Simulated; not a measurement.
SiF4 in space group I-43m (No. 217; Si on 2a, F on 8c) under volume change, the unnamed program at the PBE level (PAW), atoms relaxed at each volume in a fixed cubic cell.

```tsv
V (Å³/atom)	E − E(relaxed) (meV/atom)	P (GPa)	gap on the k-mesh (eV)
17.759	1.8	0.35	7.82
18.344	0.8	0.20	7.82
18.930	0.2	0.14	7.83
19.515	0.0	0.01	7.83
20.101	0.0	-0.01	7.84
20.686	0.4	-0.11	7.84
21.272	0.7	-0.14	7.85
```

Q: What does a third-order Birch–Murnaghan fit give for V₀, B₀ and B′?

A: V₀ = 19.78 Å³/atom, B₀ = 2.4 GPa, B′ = 5.5. B′ is only loosely determined: the energies span less than 2 meV/atom, and the uneven steps in P from row to row are numerical scatter, not a physical feature.

Q: How does the gap respond to pressure near equilibrium?

A: dE_g/d ln V ≈ 0.2 eV, so dE_g/dP = −(dE_g/d ln V)/B₀ ≈ -75 meV/GPa (for the gap sampled on this mesh).

The workflow started from an entry of the Crystallography Open Database (COD). The cell was relaxed with PBE under the symmetry of its start; its stability against distortions is not shown here. The substance is a gas or liquid at ambient conditions. The volume moved by 23 % from the start of the relaxation. A crystal of weakly bound molecules computed without a dispersion correction: the cell and the soft elastic constants depend strongly on that.

Potentials: the later of the program's two PAW sets.
